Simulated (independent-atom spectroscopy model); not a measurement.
**Microprobe k-ratios of SO₂F₂**

Material: SO₂F₂, density 2.29 g/cm³ (from a DFT-relaxed cell). Simulated microprobe data: single-scattering Monte Carlo (8000 tracks, Dirac elastic cross sections, Joy-Luo stopping), k-ratios against notional pure-element standards, absorption on the way out, no fluorescence or Coster-Kronig feeding. H to Be give no line. Absorption of lines under 1 keV comes from tables that are poor there, so their k-ratios are uncertain by tens of per cent; lines near an edge of the matrix are ill-defined too.

Beam 15 keV at normal incidence, take-off angle 52.5°.

```
line  mass share (%)  k-ratio  k / mass fraction  escaping fraction  mean depth (nm)
S Kα            31.4    0.285               0.91               0.90              790
O Kα            31.4    0.172               0.55               0.37              900
F Kα            37.2    0.142               0.38               0.30              890
```

Run: 0.49 s of CPU time on 1 thread of Intel(R) Xeon(R) Processor @ 2.60GHz (shared host), peak memory 0.87 GiB. The time includes the standards where they had not yet been cached.
